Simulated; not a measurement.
Relaxed candidate structures of ZnGeO3:

A. R-3, hexagonal axes (No. 148), hR10; a = b = 4.9817 Å, c = 13.8301 Å, α = β = 90.00°, γ = 120.00°; Zn 6c (0.000, 0.000, 0.368); Ge 6c (0.000, 0.000, 0.156); O 18f (0.349, 0.043, 0.090)

B. R3c, hexagonal axes (No. 161), hR10; a = 5.029 Å, b = 5.029 Å, c = 13.089 Å, α = 90.00°, β = 90.00°, γ = 120.00°; Zn 6a (0.000, 0.000, 0.288); Ge 6a (0.000, 0.000, 0.011); O 18b (0.053, 0.347, 0.084)

Q: Order them by energy per atom (lowest first) at the level PBEsol (plane waves to 420 eV, PAW, scalar-relativistic).

A: A (reference, the lowest of the structures calculated here), B (+61 meV/atom)

Q: Give each candidate's band gap.

A: No candidate is metallic. A: 2.38 eV (no spin-orbit coupling); B: 1.66 eV (no spin-orbit coupling).

Each run could gain symmetry but not lose that of its start, so entries can be saddle points. From databases, or of a type measured for this composition: R-3, hR10; the others are generated cells (placed on structure types, drawn at random, substituted or restacked) that were not matched to a known phase here. Static energies at zero pressure. No spin polarisation in the result. Gaps of cells over 8 atoms come from the SCF mesh and high-symmetry points alone.
